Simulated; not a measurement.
A calculation with the unnamed code. Plane-wave DFT: natural occupations of the f shells on orthogonalised atomic orbitals at the end of the run, rising, by spin; atoms or cell relaxed as the task says.

```
cell
1.0
     0.0000   -8.0397    0.0000
     8.0397    0.0000    0.0000
    -4.0199    4.0199    5.7001
Ca Eu S
4 4 8
Direct
  0.5000 0.0000 0.0000
  0.0000 0.0000 0.0000
  0.5000 0.5000 0.0000
  0.0000 0.5000 0.0000
  0.5000 0.5000 0.5000
  0.0000 0.5000 0.5000
  0.5000 0.0000 0.5000
  0.0000 0.0000 0.5000
  0.7500 0.7500 0.5000
  0.2500 0.7500 0.5000
  0.7500 0.2500 0.5000
  0.2500 0.2500 0.5000
  0.2500 0.2500 0.0000
  0.7500 0.2500 0.0000
  0.2500 0.7500 0.0000
  0.7500 0.7500 0.0000
```

Starting moments (μB): Eu number 1 7.31, Eu number 2 7.31, Eu number 3 7.31, Eu number 4 7.31; others 0.

- cell charge: 0 e
- spin: collinear
- scf start: atoms
- lower state search: off
- functional: PBEsol
- wave cutoff: 420 eV
- k mesh: 4, 4, 4
- k shift: 0, 0, 0 mesh steps
- gaussian smearing: 0.05 eV
- task: single point

Q: How are the f shells occupied at the end?

A: 

```tsv
shell atom	shell element	shell spin	shell occupation 1 (e)	shell occupation 2 (e)	shell occupation 3 (e)	shell occupation 4 (e)	shell occupation 5 (e)	shell occupation 6 (e)	shell occupation 7 (e)
5	Eu	up	0.94	0.94	0.96	0.98	0.98	0.98	0.98
5	Eu	down	0	0	0	0	0.01	0.01	0.01
6	Eu	up	0.94	0.94	0.96	0.98	0.98	0.98	0.98
6	Eu	down	0	0	0	0	0.01	0.01	0.01
7	Eu	up	0.94	0.94	0.96	0.98	0.98	0.98	0.98
7	Eu	down	0	0	0	0	0.01	0.01	0.01
8	Eu	up	0.94	0.94	0.96	0.98	0.98	0.98	0.98
8	Eu	down	0	0	0	0	0.01	0.01	0.01
```

Caveats: 4f shell without a U, which puts 4f levels too near the Fermi level; occupations loosely converged; open f or d shells may hold a state above the lowest.

Time and hardware: the PBEsol single point behind this (16 atoms in its input) needed 25 s on 8 threads of Arm Neoverse V2, with a peak memory of 2.3 GiB. Command: `dft run input.yaml --threads 8 --pin off --max-ram 14336MiB --backend cpu --events-out ev --progress --plain --runs-dir out`. The host was shared with other jobs. The program was a development build.
